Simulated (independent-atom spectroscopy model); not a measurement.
# Electron-excited X-ray lines of Li₂Ti₇O₁₅

Material: Li₂Ti₇O₁₅, density 3.799 g/cm³ (from a DFT-relaxed cell). Calculated thin-foil intensities (RBEB ionisation, xraylib yields and rates) for an ideal detector. Only a fixed set of main lines is modelled (Kα, Kβ; from Sc Lℓ, Lη, Lα, Lβ1-4,6,15, Lγ1-3; from Gd Mα and Mβ, which are rough), and Siegbahn partners within 80 eV are merged at their weighted mean. Lines under 0.5 % are left out.

Conditions: 200 keV beam, spectrum up to 20 keV.

```csv
energy (keV),assignment,relative intensity
0.395,Ti Lℓ,8.5
0.401,Ti Lη,3.0
0.452,"Ti Lα1,2",20.7
0.458,Ti Lβ1,7.7
0.525,"O Kα1,2",100.0
0.529,"Ti Lβ3,4",2.9
4.509,"Ti Kα1,2",94.0
4.932,"Ti Kβ1,3",12.2
```

Question: How do the shares of the listed intensity compare with the atomic fractions?

Answer: Ti: 59.8 % of the intensity, 29.2 % of the atoms; O: 40.2 % of the intensity, 62.5 % of the atoms. Ionisation cross sections and fluorescence yields differ from line to line. No peak is listed for Li (not excited, outside the range or under the cut).
